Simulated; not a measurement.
Ag₂Pt:
```xyz
3
Lattice="4.6984 0.0000 0.0000 -2.3492 4.0689 0.0000 0.0000 0.0000 26.0000" Properties=species:S:1:pos:R:3 pbc="T T F"
Ag     0.0000     2.7126    13.0000
Ag     2.3492     1.3563    13.0000
Pt     0.0000     0.0000    13.0000
```
The layer is periodic in x and y and isolated along z.

Relaxed with PBE. Special points in fractions of this cell's reciprocal vectors: Γ (0.000, 0.000, 0.000); M (0.500, 0.000, 0.000); K (0.333, 0.333, 0.000).

### Question
List the band energies nearest the Fermi level at these points for the unnamed program at the PBE with spin–orbit coupling level (PAW).

### Answer
In eV from the Fermi level; about four levels below and three above (degenerate sets whole), none deeper than 8.9 eV; points with the same levels are listed once.

```csv
k,below,above
Γ,-0.19 -0.19 -0.03 -0.03,1.71 1.71 5.42 5.42
M,-0.77 -0.77 -0.17 -0.17,0.01 0.01 0.17 0.17
K,-0.41 -0.41 -0.10 -0.10,0.04 0.04 0.27 0.27
```

Space group P6/mmm. The layer was typed in or built on a layer type; whether it exists free-standing was not checked. It is flat by the symmetry kept. The PBE relaxation kept the symmetry of its start; its stability against distortions is not shown here. No spin polarisation was allowed.

Potentials: the later of the program's two PAW sets.
